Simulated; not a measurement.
**NaTeO₃: what symmetry allows forces and stress to be**

```
CELL_PARAMETERS angstrom
4.06637 0.00000 0.00000
0.00000 4.06637 0.00000
0.00000 0.00000 4.06637
ATOMIC_POSITIONS crystal
Na 0.00000 0.00000 0.00000
Te 0.50000 0.50000 0.50000
O 0.50000 0.50000 0.00000
O 0.50000 0.00000 0.50000
O 0.00000 0.53689 0.50000
```

Method: DFT PBE, scalar-relativistic, plane waves, PAW.

Cutoff 420 eV; k points 8×8×8 on the computed 5-atom cell (Γ-centred); Gaussian smearing, width 0.10 eV; no spin polarisation.

This distorted cell has space group Pmm2, with 4 operations.

Task: Without a calculation: in which directions can each atom feel a force?

Result: A force must be left unchanged by every operation that keeps its atom in place, so it lies in the space that those operations leave fixed. Atoms that the group maps onto each other feel forces of one size.
| atom | site symmetry | operations at the site | equivalent to atom | allowed force (Cartesian) |
| --- | --- | --- | --- | --- |
| Na1 | mm2 | 4 | 1 | along (0.00, 1.00, 0.00) |
| Te2 | mm2 | 4 | 2 | along (0.00, 1.00, 0.00) |
| O3 | mm2 | 4 | 3 | along (0.00, 1.00, 0.00) |
| O4 | mm2 | 4 | 4 | along (0.00, 1.00, 0.00) |
| O5 | mm2 | 4 | 5 | along (0.00, 1.00, 0.00) |

That leaves 5 independent force components of 15, tied by 1 condition that the forces sum to zero, so 4 remain. A relaxation in this cell that keeps the symmetry moves the atoms in these directions alone.

Task: And the stress tensor?

Result: It must be invariant under the point group, which leaves 3 independent components: yz, xz, xy vanish.

Task: Do the computed values obey this?

Result: Yes. Forces (eV/Å):
```
Na1  0.000 -0.091  0.000
Te2  0.000  0.122  0.000
O3   0.000 -0.087  0.000
O4   0.000  0.377  0.000
O5   0.000 -0.321  0.000
```

Stress (GPa, compression positive, xx yy zz yz xz xy): 0.56 0.73 0.70 0.00 0.00 0.00. The program imposes the same operations on density, forces and stress, so this confirms the analysis and is no independent test of the calculation.


The PBE single point behind this (5 atoms in its input) took 43 s on one thread (processor not recorded). The command was `dft run input.yaml --threads 1 --pin off --max-ram 1331MiB --backend cpu --events-out ev --progress --plain --runs-dir out`. The program was a development build.
